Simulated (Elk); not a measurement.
## Turning relativity up and down in CaPb

```
Ca Pb
1.0
     3.56664    0.00000    0.00000
     0.00000    3.56664    0.00000
     0.00000    0.00000    4.62751
Ca Pb
1 1
Direct
  0.00000 0.00000 0.00000
  0.50000 0.50000 0.50000
```

The cell is Materials Project entry mp-20034, used as a structure alone.

Computed with Elk 11.2.3 (with local patches); functional LDA, with spin–orbit coupling. Settings: a Γ-centred 9×9×7 k mesh, Fermi–Dirac smearing of 0.054 eV, R·Kmax = 7.5, lmax = 8, sphere radii Ca 2.64, Pb 3.08 bohr, no spin polarisation. Methods: all-electron APW+lo with Dirac cores.

Elk adds spin–orbit coupling in a second variation, which leaves splittings of heavy p states low (gaps of thallium halides came out 0.2 eV above those of Dirac's equation). Elk's basis wasn't converged run by run.

The speed of light is multiplied by the factor in the first column at a fixed cell: 100 is the non-relativistic limit, and factors under 1 make relativity stronger than in nature. Core levels are depths below the Fermi level (valence top where gapped).

```
c/c0  Pb 5s (eV)  Pb 5p splitting (eV)  sphere electrons − Z, Pb
0.75       179.4                 54.72                    -0.637
 0.8       165.6                 43.66                    -0.684
   1       139.0                     ?                    -0.831
 1.3       124.9                 11.74                    -0.943
 100       109.5                  0.00                         ?
```

**Question.** Fill in "Pb 5p splitting (eV)" for the row "1".

**Answer.** 22.60.

**Question.** Fill in "sphere electrons − Z, Pb" for the row "100".

**Answer.** -1.098.

**Question.** How does the Pb 5p splitting scale with c?

**Answer.** From c/c0 = 0.75 to 1.3 it falls from 54.72 to 11.74 eV, a power of c^-2.80. First-order theory gives c^−2; the excess comes from higher orders in (Z/c)², which pull the p1/2 state in.

Timing: 5 timed runs behind this (inputs of 2 atoms) took 71 to 74 s of wall time each (median 71 s), on one thread of Arm Neoverse V2. Launch command: `OMP_NUM_THREADS=1 elk`. The hosts were shared with other jobs, which can slow a run.
